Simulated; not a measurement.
A plane-wave DFT run (scalar-relativistic PAW potentials unless the input names others): input and command.

```yaml
crystal:
  lattice:
    - [0.0, -3.4224460024, -4.9548754163]
    - [0.0, 3.6319579567, -5.1031174241]
    - [5.159761314, -1.7112230012, -2.4774377081]
  atoms:
    - { symbol: Tl, position: [0.8329186578, 0.5, 0.3341626844] }
    - { symbol: Tl, position: [0.6649661643, 0.0, 0.6700676714] }
    - { symbol: In, position: [0.5, 0.5, 0.0] }
    - { symbol: Tl, position: [0.3350338357, 0.0, 0.3299323286] }
    - { symbol: Tl, position: [0.1670813422, 0.5, 0.6658373156] }
    - { symbol: Tl, position: [0.0, 0.0, 0.0] }
basis:
  ecutwfc: 420
kpoints:
  mp_grid: { grid: [8, 6, 8] }
hamiltonian:
  xc: pbe
  pseudopotentials: { kind: nc }
scf:
  occupations: { method: gaussian, width: 0.1 }
  max_iter: 80
output:
  forces: true
  eigenvalues: true
  stress: true
magnetization:
  spin_polarized: true
  spin_orbit: true
```

```bash
dft run input.yaml --threads 1 --pin off --max-ram 2560MiB --backend cpu --events-out ev --progress --plain --runs-dir out
```

What will the program do with this input?

The program refuses it, because of spin-orbit coupling on scalar files and without noncollinear: true (magnetization: not typed → {"spin_polarized": true, "spin_orbit": true}; hamiltonian.pseudopotentials: not typed → {"kind": "nc"}). Without those keys it is accepted.

Abridged log:
```
Error: 2 input errors — fix all and re-run
  1. inconsistent input (magnetization.spin_orbit, magnetization.noncollinear): true requires noncollinear: true — spin–orbit coupling acts on 2-spinor wavefunctions; set both flags
  2. inconsistent input (magnetization.spin_orbit, hamiltonian.pseudopotentials.kind): true requires a fully-relativistic hamiltonian.pseudopotentials.kind (nc_fr or paw_fr), or kind: all_electron without datasets and paw, which then solves Dirac's equation on LAPW. paw_fr resolves this project's PAW files (source: dft) by j as it reads them
```